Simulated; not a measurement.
The relaxed structure here is a generated cell of TiC: the first start was made by placing the elements on the sites of a structure type, and the end was not matched to a known phase here, so it may be hypothetical. Known forms of TiC include space group No. 225.

One stationary structure of TiC. Space group P6₃/mmc (No. 194), NiAs type. Computed with PBEsol (plane waves to 420 eV, PAW, scalar-relativistic).

```cif
data_C2Ti2
_chemical_formula_sum 'C2 Ti2'
_space_group_name_H-M_alt 'P 1'
_space_group_IT_number 1
_cell_length_a 3.01155
_cell_length_b 3.01155
_cell_length_c 5.34175
_cell_angle_alpha 90.000
_cell_angle_beta 90.000
_cell_angle_gamma 120.000
loop_
_space_group_symop_operation_xyz
  'x, y, z'
loop_
_atom_site_label
_atom_site_type_symbol
_atom_site_fract_x
_atom_site_fract_y
_atom_site_fract_z
_atom_site_occupancy
C1 C 0.66667 0.33333 0.25000 1
C2 C 0.33333 0.66667 0.75000 1
Ti1 Ti 0.00000 0.00000 0.00000 1
Ti2 Ti 0.00000 0.00000 0.50000 1
```

```json
{
  "volume_per_atom": "10.49 Å³",
  "density": "4.74 g/cm³",
  "band_gap": "zero (metallic)",
  "Density of states at the Fermi level": "about 0.25 states/eV/atom (0.05 eV Fermi–Dirac broadening, 18×18×9 k-mesh)",
  "shortest_distances": "C–Ti 2.19 Å; Ti–Ti 2.67 Å; C–C 3.01 Å",
  "k-mesh": "18×18×9"
}
```

Band energies at high-symmetry points (eV from the Fermi level; labels of this space group; no spin-orbit coupling), from −5 eV up to 1.1 eV:

| point | energies |
|---|---|
| Γ | -2.19 -2.19 -1.11 |
| M | -3.48 -2.46 -2.34 -1.31 -1.00 0.57 |
| K | -4.08 -4.08 -3.73 -2.45 -2.45 -0.47 |
| A | -2.86 -2.86 -1.11 -1.11 -1.11 -1.11 |
| L | -4.52 -4.52 -1.99 -1.99 -1.37 -1.37 0.67 0.67 |
| H | -4.05 -4.05 -2.48 -2.48 -2.20 -2.20 |

No spin polarisation in the result.

The run could not lose the symmetry of its start: the end is stationary, and may be a saddle point rather than a minimum.

It was reached from a disturbed copy of a P4/nmm (No. 129) cell, against which it lies -0.45 eV/atom.
